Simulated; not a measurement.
Ribbons are cut from the relaxed SnSe monolayer (P3m1, bond 2.74 Å, gap on the mesh 2.26 eV); N counts dimer lines (armchair) or zigzag chains, and the edge energy is per length, the mean of both edges over the sheet. Caps count from half an H2 molecule.

Method: DFT PBE, scalar-relativistic, plane waves, PAW.

Cutoff 420 eV, Gaussian smearing of 0.05 eV, energies at zero smearing, symmetry of each start kept, collinear spin where a moment is listed.

| start | atoms | k mesh | edge energy (eV/Å) | period (Å) | gap on the mesh (eV) |
| --- | --- | --- | --- | --- | --- |
| zigzag, N = 3 with H caps, edge spins started parallel | 8 | 1×1×14 | 0.147 | 4.002 | 1.64 |
| zigzag, N = 3 with H caps, edge spins started opposed | 8 | 1×1×14 | 0.147 | 4.002 | 1.64 |
| zigzag, N = 5 with H caps, edge spins started opposed | 12 | 1×1×14 | 0.166 | 3.993 | 0.69 |

Zero in every row: size of the moment (μB per cell).

Cost: 3 runs of about 64 core-minutes in all, on AMD EPYC 9R45 (Zen 5) (shared hosts).